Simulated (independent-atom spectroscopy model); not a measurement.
# Ion backscattering of Na₆Ge₂S₇

Material: Na₆Ge₂S₇, density 2.456 g/cm³ (from a DFT-relaxed cell). Simulated ion backscattering from a thin film (Rutherford cross sections with L'Ecuyer screening, mean atomic weights, no energy loss or resonances); ideal resolution, and atoms about as light as the ion give no peak.

Input settings:

```yaml
task: "rbs"
elements: ["Na", "Ge", "S"]
counts: [6, 2, 7]
density: 2.456   # g/cm^3
ion: "He"
ion_energy: 2.0   # MeV
scattering_angle: 150   # deg
```

Conditions: 2 MeV ⁴He ions, scattering angle 150°.

```tsv
energy (keV)	assignment	relative intensity	kinematic factor	cross section (b/sr)
1037	Na	33.9	0.5185	0.170
1252	S	85.8	0.6259	0.370
1628	Ge	100.0	0.8139	1.51
```

**Question.** How do the shares of the listed intensity compare with the atomic fractions?

**Answer.** Ge: 45.5 % of the intensity, 13.3 % of the atoms; S: 39.1 % of the intensity, 46.7 % of the atoms; Na: 15.4 % of the intensity, 40.0 % of the atoms. The Rutherford cross section grows roughly as Z².
